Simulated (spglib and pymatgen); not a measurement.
## TaS2: a form to analyse

```
TaS2
1.0
    1.67991     0.96990    12.46710
   -1.67991     0.96990    12.46710
    0.00000    -1.93979    12.46710
Ta S
2 4
Direct
  0.08311   0.08311   0.08311
  0.91711   0.91711   0.91711
  0.37573   0.37573   0.37573
  0.54250   0.54250   0.54250
  0.79054   0.79054   0.79054
  0.62501   0.62501   0.62501
```

### Question
Give the reciprocal lattice vectors (with 2π) and the volume of the Brillouin zone.

### Answer
rows in 1/Å:
```
 1.8701   1.0797   0.1680
-1.8701   1.0797   0.1680
 0.0000  -2.1594   0.1680
```

Zone volume 2.035 Å⁻³.

### Question
How many irreducible k-points remain of a Γ-centred 15×15×15 mesh, with time reversal?

### Answer
344 of 3375.

The structure is the DFT-relaxed one (GGA, GGA+U or r2SCAN) of Materials Project entry mp-16226. (spglib and pymatgen; tolerance 0.01 Å.)
